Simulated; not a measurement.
One stationary structure of Hf. Calculation: r2SCAN (plane waves to 500 eV, PAW, scalar-relativistic).

```
CELL_PARAMETERS angstrom
      3.19266     0.00000     0.00000
     -1.59633     2.76492     0.00000
      0.00000     0.00000    10.19812
ATOMIC_POSITIONS crystal
  Hf 0.00000 0.00000 0.00000
  Hf 0.00000 0.00000 0.50000
  Hf 0.33333 0.66667 0.25000
  Hf 0.66667 0.33333 0.75000
```

Question: Find the space group and the Wyckoff positions (tolerance 0.01 Å).

Answer: Space group P6₃/mmc (No. 194); a = 3.1927 Å, b = 3.1927 Å, c = 10.1981 Å, α = 90.00°, β = 90.00°, γ = 120.00°

```tsv
atom	site	symmetry	x	y	z
Hf	2a	-3m.	0.0000	0.0000	0.0000
Hf	2c	-6m2	0.3333	0.6667	0.2500
```

This is the AFLOW prototype A_hP4_194_ac (A3', as in La).

Question: Give the shortest distances between elements (the closest pairs, up to four, under 3.6 Å).

Answer: Hf–Hf 3.15 Å.

| Property | Value |
|---|---|
| Volume per atom | 22.51 Å³ |
| Band gap | zero (metallic) |
| Density of states at the Fermi level | about 1.0 states/eV/atom (0.05 eV Fermi–Dirac broadening, 17×17×5 k-mesh) |

No spin polarisation in the result.

The run could not lose the symmetry of its start: the end is stationary, and may be a saddle point rather than a minimum.

All atoms sit on sites fixed by symmetry, so only the cell could relax.

The relaxed structure here is a generated cell of Hf: the first start was made by placing the elements on the sites of a structure type, and the end was not matched to a known phase here, so it may be hypothetical. A known form of Hf has the same space group; whether the sites agree was not checked.
